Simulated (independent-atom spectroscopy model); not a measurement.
Simulated ion backscattering from a thin film (Rutherford cross sections with L'Ecuyer screening, mean atomic weights, no energy loss or resonances); ideal resolution, and atoms about as light as the ion give no peak. Conditions: 2.3 MeV ⁴He ions, scattering angle 165°.

Question: Which composition gives this spectrum?

| energy (keV) | relative intensity |
| --- | --- |
| 992 | 7.3 |
| 1152 | 2.8 |
| 2081 | 100.0 |

In this model the signal per atom, relative to the largest, is 0.0183 for the peak at 992, 0.0281 for the peak at 1152, 1.00 for the peak at 2081.

A. NaGdF₄
B. Na₂GdF₂
C. Na₂GdF₃
D. Na₂Gd₂F₅

Answer: A. Assignments: 992 F, 1152 Na, 2081 Gd. Intensity over signal per atom gives F 7.3/0.0183 ≈ 400, Na 2.8/0.0281 ≈ 100, Gd 100.0/1.00 ≈ 100, in the ratio 4 : 1 : 1.
